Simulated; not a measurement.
Input file for the program:

Input:
```yaml
crystal:
  lattice:
    - [0.0, 2.5339178194, 2.5339178194]
    - [2.5339178194, 0.0, 2.5339178194]
    - [2.5339178194, 2.5339178194, 0.0]
  atoms:
    - { symbol: Pd, position: [0.0, 0.0, 0.0] }
    - { symbol: Al, position: [0.5, 0.5, 0.5] }
kpoints:
  mp_grid: { grid: [14, 14, 14] }
hamiltonian:
  xc: pbesol
  pseudopotentials: { paw: { folder: ./paw }, kind: paw }
scf:
  occupations: { method: fermi_dirac, width: 0.1 }
phonons:
  method: dfpt
  response_accuracy: low
  eigenvectors: true
  rigid_motions: translations
```

Output (shortened):

```
Pseudopotential: Pd, paw, valence charge 18
Pseudopotential: Al, paw, valence charge 3
Functional definition: PBEsol
Crystal: 2 atoms, lattice volume = 32.539 Å³
Basis set: ecut = 420 eV, 609 PW (Γ), exchange–correlation on 48×48×48 points (8 copies of the dense FFT grid, shifted against one another)
Bands: 15, of which v1, the nominal top of the filled ones, is band 11 counted from 1 (10 counted from 0)
Symmetry: 48 space group operations
k-points: 244 of 2744 (irreducible under 8 space group operations, time reversal used)
SCF iter   1: F=—  HF=-7434.868756 eV  |F-HF|=—  |Δ(HF+E_count)|=         —  Δρ=1.84e-1  dr2=1.46e1  ethr=3.10e-3  ⟨swp⟩=5.0  Hψ=17912  notcnv=0
preconditioner: auto → Kerker (q_TF=auto, 2.536 Å⁻¹)
SCF iter   2: F=—  HF=-7432.746627 eV  |F-HF|=—  |Δ(HF+E_count)|=    2.12e0  Δρ=8.26e-2  dr2=3.23e0  ethr=3.10e-3  ⟨swp⟩=2.0  Hψ=9006  notcnv=0  defer=18
SCF iter   3: F=—  HF=-7432.094871 eV  |F-HF|=—  |Δ(HF+E_count)|=   6.52e-1  Δρ=1.74e-2  dr2=1.55e-1  ethr=3.10e-3  ⟨swp⟩=2.1  Hψ=7377  notcnv=0  defer=25
SCF iter   4: F=—  HF=-7432.058638 eV  |F-HF|=—  |Δ(HF+E_count)|=   3.62e-2  Δρ=3.10e-3  dr2=2.15e-3  ethr=7.38e-4  ⟨swp⟩=2.2  Hψ=6238  notcnv=0  defer=31
SCF iter   5: F=—  HF=-7432.058459 eV  |F-HF|=—  |Δ(HF+E_count)|=   1.79e-4  Δρ=4.58e-4  dr2=7.99e-5  ethr=1.02e-5  ⟨swp⟩=1.6  Hψ=4519  notcnv=0  defer=31
SCF iter   6: F=—  HF=-7432.058438 eV  |F-HF|=—  |Δ(HF+E_count)|=   2.13e-5  Δρ=1.14e-4  dr2=2.74e-6  ethr=3.80e-7  ⟨swp⟩=2.6  Hψ=5493  notcnv=0  defer=31
SCF iter   7: F=—  HF=-7432.058437 eV  |F-HF|=—  |Δ(HF+E_count)|=   1.55e-6  Δρ=1.89e-5  dr2=9.37e-8  ethr=1.31e-8  ⟨swp⟩=2.0  Hψ=6214  notcnv=0  defer=31
SCF iter   8: F=—  HF=-7432.058437 eV  |F-HF|=—  |Δ(HF+E_count)|=   8.48e-8  Δρ=2.89e-6  dr2=2.60e-9  ethr=4.46e-10  ⟨swp⟩=2.3  Hψ=4950  notcnv=0  defer=31
SCF iter  10: F=-7432.058437 eV  HF=-7432.058437 eV  |F-HF|=9.09e-13  |Δ(HF+E_count)|=  2.27e-11  Δρ=1.01e-7  dr2=2.24e-12  ethr=1.00e-12  ⟨swp⟩=4.3  Hψ=15747  notcnv=0
SCF 1 converged in 10 iterations: F = -7432.058437 eV  dr2 = 2.24e-12
DFPT response loops at Γ: preconditioner auto → Kerker (q_TF=auto, 2.536 Å⁻¹) (partly filled bands, converged f_vac=0.000) …
SCF converged after 10 iterations
Free energy (F): -7432.058437 eV
Harris-Foulkes:  -7432.058437 eV  (|F-HF|=9.09e-13)
Internal energy: -7432.032735 eV  (E = F + TS)
E sigma→0 (E₀):  -7432.045586 eV
Entropy (-TS):   -0.025702 eV (-12.851 meV/atom)
Fermi energy:    12.963376 eV
--- Per-component energies (eV) ---
  E_band       = -253.174540
  E_kinetic    = 474.675653
  E_local      = -2675.405612  (includes V_loc(G=0)·N_el)
  E_nonlocal   = 381.927957
  E_hartree    = 1101.488403
  E_xc         = -175.955389
  E_vxc        = -205.225004  (∫ρ·V_xc dr)
  E_paw        = -4202.831867  (= ΣΔE_a)
  E_vpaw       = -432.124538  (= ΣTr[D̂ρ^β])
  E_aug_tail   = 0.000223  (compensation charges beyond the density's cutoff)
  E_ewald      = -2336.253767
  E_core_change = 0.321664  (= ΣΔE_core)
  E_smearing   = -0.025702  (= −TS)
  E_closure    = 0.000000  (closes the sum)
  Σ components = -7432.058437   (vs F -7432.058437, Δ=0.00e0)
  [band-id]    e_kinetic+e_local+e_nonlocal+2·e_hartree+e_vxc+e_vpaw+e_augmentation_tail = -253.174515   (vs E_band -253.174540, Δ=2.57e-5)
--- Band table (eV; the first three rows and the last of 244) ---
  k-point 0: bands = ["-71.9959", "-37.7605", "-37.7605", "-37.7605", "3.4863", "9.1517", "9.1517", "9.1517", "9.1969", "9.1969", "18.5903", "18.5903", "18.5903", "22.8406", "24.1034"]
  k-point 1: bands = ["-71.9958", "-37.7615", "-37.7607", "-37.7607", "3.5824", "9.1180", "9.1468", "9.1468", "9.2071", "9.2071", "18.1405", "18.6563", "18.6563", "22.4329", "24.0814"]
  k-point 2: bands = ["-71.9957", "-37.7643", "-37.7612", "-37.7612", "3.8679", "9.0221", "9.0536", "9.0536", "9.3205", "9.3205", "17.0213", "18.8354", "18.8354", "21.8450", "23.8784"]
  k-point 243: bands = ["-71.9946", "-37.7748", "-37.7725", "-37.7687", "6.8504", "8.5128", "8.7435", "8.9452", "10.3847", "12.2613", "12.4454", "13.0312", "13.7535", "22.6617", "22.9480"]
--- Phonons (Γ-DFPT): 2 representative perturbations + reference, on 244 of 2744 k-points (Σ response iterations 5) ---
  ASR residual: 2.849e-4 → 0.000e0 eV/Å²; symmetrization residual: 5.950e-6 eV/Å²
  ASR residual per site (eV/Å²): 2.85e-4 2.42e-5
  Γ frequencies (cm⁻¹): 0.00 0.00 0.00 229.85 229.85 229.85
  non-analytic LO–TO correction: not included (Born effective charges unavailable; polar crystals: no LO–TO splitting at Γ)
```

Cost: about 29 core-seconds (a rough figure) on shared cores.

Space group Fm-3m (rock salt). The start of the workflow was typed in or built on a structure type; neither database checked (COD, Materials Project) lists it. Whether it is the stable phase at ambient conditions was not checked. Symmetry was held in the PBEsol relaxation. At this level the phase is mechanically unstable. No spin polarisation was allowed. As this level gives no gap, phonon frequencies hold no LO–TO term and depend on the k-mesh and smearing (Fermi–Dirac, 0.1 eV here). Spin–orbit coupling is left out wherever it is not named.

Potentials: the earlier of the program's two PAW sets. The files were generated under PBE; for other functionals the program regenerates the frozen cores, and for LDA and PBEsol the local potential too.

The program is a plane-wave DFT code.
